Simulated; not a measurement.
Consider the following.

GaN:
```cif
data_Ga4N4
_chemical_formula_sum 'Ga4 N4'
_space_group_name_H-M_alt 'P42/mnm'
_space_group_IT_number 136
_space_group_name_Hall '-P 4n 2n'
_cell_length_a 5.47050
_cell_length_b 5.47050
_cell_length_c 3.18330
_cell_angle_alpha 90.000
_cell_angle_beta 90.000
_cell_angle_gamma 90.000
loop_
_atom_site_label
_atom_site_type_symbol
_atom_site_symmetry_multiplicity
_atom_site_Wyckoff_symbol
_atom_site_fract_x
_atom_site_fract_y
_atom_site_fract_z
_atom_site_occupancy
Ga1 Ga 4 g 0.17940 0.17940 0.50000 1
N1 N 4 f 0.31751 0.31751 0.00000 1
```

This is the PBEsol-relaxed structure.

Task: All from DFT-PBEsol with PAW potentials, unless another level is named. Estimate the electron effective mass.

Result: 0.18 mₑ (isotropic).

Task: Give the gap with spin–orbit coupling.

Result: 1.88 eV.

Task: And the HSE06 gap on the PBEsol cell?

Result: 3.18 eV.

Task: Next, the valence-band maximum?

Result: on the M–Γ line, 89 % of the way from M.

Task: Give the weight of the conduction-edge state by species (Voronoi cells).

Result: N 54 %, Ga 46 %.

Space group P4_2/mnm. The start of the workflow was typed in or built on a structure type; neither database checked (COD, Materials Project) lists it. It is not the phase usual at ambient conditions (space group No. 186, 216). The PBEsol relaxation kept the symmetry of its start; phonons on a q-mesh show no instability. Spin–orbit coupling is left out wherever it is not named.

Potentials: the earlier of the program's two PAW sets. The files were generated under PBE; for other functionals the program regenerates the frozen cores, and for LDA and PBEsol the local potential too.
